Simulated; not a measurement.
# Energy landscape near a Ta₃Ru structure

Level of theory: DFT PBE, scalar-relativistic, plane waves, PAW.

Plane waves to 420 eV, a k mesh through Γ of 14×14×4 on the computed 4-atom cell and Gaussian smearing (0.10 eV); no spin polarisation.

Reference cell:

```yaml
crystal:
  lattice:
    - [1.66909, -2.34231, 0.00000]
    - [1.66909, 2.34231, 0.00000]
    - [0.00000, 0.00000, 8.81420]
  atoms:
    - { symbol: Ta, position: [0.50000, 0.50000, 0.76388] }
    - { symbol: Ta, position: [0.00000, 0.00000, 0.50000] }
    - { symbol: Ta, position: [0.50000, 0.50000, 0.23612] }
    - { symbol: Ru, position: [0.00000, 0.00000, 0.00000] }
```

Each variant moves atoms of this cell by the vectors given, if any (Å), and then applies a symmetric strain (tensor components, Cartesian axes). The reference cell isn't relaxed at this level. Energies are per atom at zero smearing, counted from the lowest variant. Pressure is positive in compression.

1. strain (xx yy zz yz xz xy, %) -0.87 0.29 -1.55 0.24 -0.54 -0.07; moves: Ta1 (0.003, 0.008, 0.001); Ta2 (-0.028, -0.014, 0.036); Ta3 (0.022, 0.004, -0.013); Ru4 (0.002, 0.002, -0.024)
2. strain (xx yy zz yz xz xy, %) 6.44 -1.43 2.70 -0.68 0.00 0.00; moves: Ta1 (0.053, 0.025, 0.016); Ta2 (-0.079, 0.000, 0.000); Ta3 (0.053, -0.025, -0.016); Ru4 (-0.027, 0.000, 0.000)
3. strain (xx yy zz yz xz xy, %) 4.82 1.45 -2.87 3.89 0.00 0.00; moves: Ta1 (0.000, -0.168, -0.037); Ta2 (0.000, 0.035, 0.056); Ta3 (0.000, -0.084, -0.036); Ru4 (0.000, 0.217, 0.018)
4. strain (xx yy zz yz xz xy, %) -4.34 -4.35 -0.41 0.00 0.00 6.00; moves: Ta1 (0.051, -0.080, 0.017); Ta2 (-0.069, 0.040, 0.000); Ta3 (0.051, -0.080, -0.017); Ru4 (-0.033, 0.119, 0.000)
5. no strain; moves: Ta3 (0.026, -0.120, 0.087)
6. strain (xx yy zz yz xz xy, %) -5.17 5.63 2.03 -5.80 -4.25 4.03; moves: Ta1 (-0.040, -0.073, 0.017); Ta3 (0.040, 0.073, -0.017)

| variant | ΔE (meV/atom) | P (GPa) | largest force (eV/Å) | gap on mesh (eV) | space group |
| --- | --- | --- | --- | --- | --- |
| 1 | 0.0 | 4.34 | 0.59 | 0 | P1 |
| 2 | 95.7 | -14.12 | 0.76 | 0 | C2 |
| 3 | ? | ? | ? | ? | ? |
| 4 | 230.3 | 26.61 | 1.01 | 0 | Pm |
| 5 | ? | ? | ? | ? | ? |
| 6 | 129.0 | -0.63 | 0.39 | 0 | P-1 |

Give the withheld rows.

```tsv
variant	ΔE (meV/atom)	P (GPa)	largest force (eV/Å)	gap on mesh (eV)	space group
3	106.2	-4.29	0.97	0	Cm
5	7.3	-0.94	1.10	0	P1
```

Spin-orbit coupling is left out, which matters for the bands of heavy elements.

Time and hardware: 6 timed runs behind this (PBE single point; inputs of 4 atoms) took 38 to 81 s of wall time each (median 59 s), on one thread (processor not recorded). Launch command: `dft run input.yaml --threads 1 --pin off --max-ram 1331MiB --backend cpu --events-out ev --progress --plain --runs-dir out`. The program was a development build.
